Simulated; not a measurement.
**Is this MnC₃ stable against decomposition?**

Theory: DFT PBE, scalar-relativistic, plane waves, PAW. All cells share a 420 eV cutoff and Γ-centred k meshes spaced at most about 0.3 Å⁻¹ (about 0.25 or finer for metals, 2π included). Spin is collinear.

The zero of energy is the elements' standard structures at the same level; no fitted shifts are applied.

Temperature and zero-point effects are left out. The reference form of C is held partly by dispersion forces, which this level lacks. Another magnetic order may lie lower.

The competitors are the elements and 4 reference phases of this chemical system (from databases or known types: Mn23C6, Mn3C, Mn5C2, Mn7C3), relaxed at the same level; other known phases may be missing.

The candidate was reached from: Fe3Pt type (P4/mmm).

```xyz
4
Lattice="3.3707 0.0000 0.0000 0.0000 3.3707 0.0000 0.0000 0.0000 2.5922" Properties=species:S:1:pos:R:3 pbc="T T T"
Mn    1.6854    1.6854    1.2961
C     0.0000    0.0000    1.2961
C     0.0000    1.6854    0.0000
C     1.6854    0.0000    0.0000
```

Question: Where does it stand against these competitors?

Answer: Not stable. Its formation energy is 2.593 eV/atom. The lowest competing mixture at this composition is this:

```json
{"phase": "C", "space group": "-", "source": "element", "share of atoms": "0.6848", "ΔE_f (eV/atom)": "-0.0002"}
{"phase": "Mn23C6", "space group": "Fm-3m (No. 225)", "source": "Materials Project", "share of atoms": "0.3152", "ΔE_f (eV/atom)": "-0.082"}
```

The lowest database cell of C (-0.0002) lies slightly below the reference, hence the non-zero entry.

The mixture lies at -0.026 eV/atom, and the candidate lies 2.62 eV/atom above it. The candidate matches no cell in the subsets of the Crystallography Open Database and the Materials Project at hand. The margin is far too high for a likely synthesis. It carries parallel moments up to 0.9 μB.
